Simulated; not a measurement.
One crystal and one scan (energy over volume and axial ratio) at two levels, PBE-D3(BJ) (plane waves to 420 eV, PAW, scalar-relativistic) and r2SCAN+rVV10 (plane waves to 500 eV, PAW, scalar-relativistic), each from its own relaxed cell and on its own mesh.

The crystal is SnS2 (CdI2 type); volume and axial ratio are varied about the relaxed values (subscript 0).

E stands for the smeared free energy. SnS2 was relaxed with its symmetry unable to fall. The PAW data are the program's earlier set. As the atoms are clamped, bonds stretch with the cell, which overstates energies and stresses. Both scans cover V/V₀ from 0.920 to 1.080 and (c/a)/(c/a)₀ from 0.960 to 1.040.

| quantity | run 1 | run 2 |
|---|---|---|
| Lattice constant a (Å) | 3.669 | 3.661 |
| Lattice constant c (Å) | 5.808 | 5.965 |
| Relaxed volume (Å³/atom) | 22.57 | 23.08 |
| Band gap of the relaxed cell, no spin-orbit coupling (eV) | 1.27 | 1.76 |
| Modulus against c/a change at fixed volume, (3/4V)·∂²E/∂(ln c/a)² (fit, atoms clamped) (GPa) | 37 | 40 |

Which run is which level?

Run 1 is PBE-D3(BJ), run 2 is r2SCAN+rVV10. PBE-D3(BJ) gives the higher value for: lattice constant a. PBE-D3(BJ) gives the lower value for: lattice constant c; relaxed volume; band gap of the relaxed cell, no spin-orbit coupling; modulus against c/a change at fixed volume. Neither level is exact: the differences show how much the result hangs on the functional.

(Under strain, the slope of the energy per volume gives the stress and its curvature an elastic modulus.)
